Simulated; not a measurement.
A wave plate or polarising prism needs a large difference between the ordinary and extraordinary index, and a gap wide enough to pass the light.

α-quartz SiO2 serves as the reference. Wavelength 1310 nm, with the indices taken from ε∞; only gaps 0.6 eV or more above the photon energy were drawn.

Where the numbers come from: ε∞ across c, ε∞ along c: LDA, linear response; gap: HSE06, on its own or a semilocal cell. Cells of the HSE06 gaps: the r²SCAN cell for α-quartz SiO2, 6H-SiC; its own cell for MgF2, MgH2.

6H-SiC, a well-known polytype of silicon carbide, was started from a generated cell and not from a measured one. Spin–orbit coupling is left out unless named.

```
crystal                   ε∞ across c  ε∞ along c  E_g (eV)
------------------------  -----------  ----------  --------
α-quartz SiO2, reference        2.524       2.558      7.78
6H-SiC                          6.962       7.208      2.91
MgF2 (rutile)                   2.046       2.084      9.40
MgH2 (rutile)                   4.259       4.309      4.84
```

Model: n_o = √(ε∞ across c); n_e = √(ε∞ along c); Δn = n_e − n_o; zero-order plate = λ/(4|Δn|).

Q: From the table, find n_o, n_e, Δn and plate thickness for 6H-SiC.

A: 
1. n_o = √6.962 = 2.6386
2. n_e = √7.208 = 2.6848
3. Δn = 2.6848 − 2.6386 = 0.0462
4. plate thickness: 1310 nm/(4 × |0.0462|) = 7.1 μm

Q: Which order results for plate thickness (thinnest first)?

A: The same steps for every row:

```csv
crystal,n_o,n_e,Δn,quarter-wave plate (μm)
"α-quartz SiO2, reference",1.5887,1.5994,0.0107,31
6H-SiC,2.6386,2.6848,0.0462,7.1
MgF2 (rutile),1.4304,1.4436,0.0132,25
MgH2 (rutile),2.0637,2.0758,0.0121,27
```

By plate thickness (thinnest first): 6H-SiC (7.1 ± 1.6), MgF2 (25 ± 9.7) ≈ MgH2 (27 ± 17) ≈ α-quartz SiO2 (31 ± 16). The ± follows from allowances picked for this note (ε∞ across c 0.5 %, ε∞ along c 0.5 %, 8 % for the model), carried to first order and added in quadrature; ≈ joins neighbours closer than their two ± added in quadrature. On this figure 1 of 3 candidates do clearly better than the reference.

Positive uniaxial (n_e over n_o): α-quartz SiO2, 6H-SiC, MgF2, MgH2. Negative: none.

ε∞ is the long-wavelength electronic value; dispersion raises indices towards the gap. A plate needs the c axis in its plane, while layered crystals cleave across c. Where several phases of a formula are at hand, those over 0.1 eV/atom above the lowest were not drawn (by r²SCAN where it compared them, else by the largest value; a layered or molecular lowest phase counts only with a dispersion term); other phases could lie lower still. Crystals of Pb, Bi, Tl or Hg, those whose gap spin–orbit coupling moves by over 0.3 eV, and those of Te, I or Sb with no such test at hand were not drawn. The rows are a sample and no shortlist: familiar crystals first, some related and some not, whatever their agreement with measurement; tables with many equal figures were not kept. Limits of the draw: |Δn| over 0.006; no unfamiliar magnets, and cubic perovskites only if shown or known to be stable. As a rule kept out of such tables: 4f compounds, open-shell compounds run without a Hubbard term, cells found unstable in the tests at hand, cells close to a higher symmetry, and runs set to a pressure or over 12 % in volume from the crystal's fullest run.
